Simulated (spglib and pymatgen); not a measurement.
Space group P-43m (No. 215); a = 5.370 Å, b = 5.370 Å, c = 5.370 Å, α = 90.00°, β = 90.00°, γ = 90.00°

```tsv
atom	site	symmetry	x	y	z
V	1a	-43m	0.0000	0.0000	0.0000
Cu	3d	-42.m	0.0000	0.0000	0.5000
S	4e	.3m	0.2371	0.2371	0.2371
```

The cell is strained by -3 % along [110]; perpendicular directions and fractional coordinates are kept.

Which space group has the crystal after this change?

Orthorhombic, point group mm2 (order 4, from 24), Pearson symbol oS16. (No energy is implied.) Sites in one of the equivalent settings:

Space group Cmm2 (No. 35); a = 7.366 Å, b = 7.594 Å, c = 5.370 Å, α = 90.00°, β = 90.00°, γ = 90.00°

```
atom  site  symmetry       x       y       z
----  ----  --------  ------  ------  ------
V       2a       mm2  0.0000  0.0000  0.0000
Cu      4c       ..2  0.2500  0.2500  0.0000
Cu      2a       mm2  0.5000  0.5000  0.5000
S       4e       m..  0.0000  0.2371  0.2371
S       4d       .m.  0.7629  0.0000  0.7629
```

Coordinates from mp-3762 of the Materials Project (computed, not measured). Analysis: spglib and pymatgen, 0.01 Å.
